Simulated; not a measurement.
ZrO$_{2}$:
```xyz
3
Lattice="0.0000 2.5579 2.5579 2.5579 0.0000 2.5579 2.5579 2.5579 0.0000" Properties=species:S:1:pos:R:3 pbc="T T T"
Zr     0.0000     0.0000     0.0000
O      1.2790     1.2790     1.2790
O      3.8369     3.8369     3.8369
```

Relaxed with PBE.

### Question
Give charges and volumes of the independent atoms from Bader basins, DFT-PBE with PAW potentials.

### Answer


| atom | Bader charge (e) | Bader volume (Å³) |
|---|---|---|
| Zr1 | +2.63 | 10.0 |
| O2 | -1.32 | 11.8 |

Space group Fm-3m (fluorite). This is a known high-temperature phase of the composition, computed here at zero pressure and temperature. The cell was relaxed with PBE under the symmetry of its start; whether a distortion lowers the energy is not shown. The run is not spin-polarised.

Potentials: the later of the program's two PAW sets.
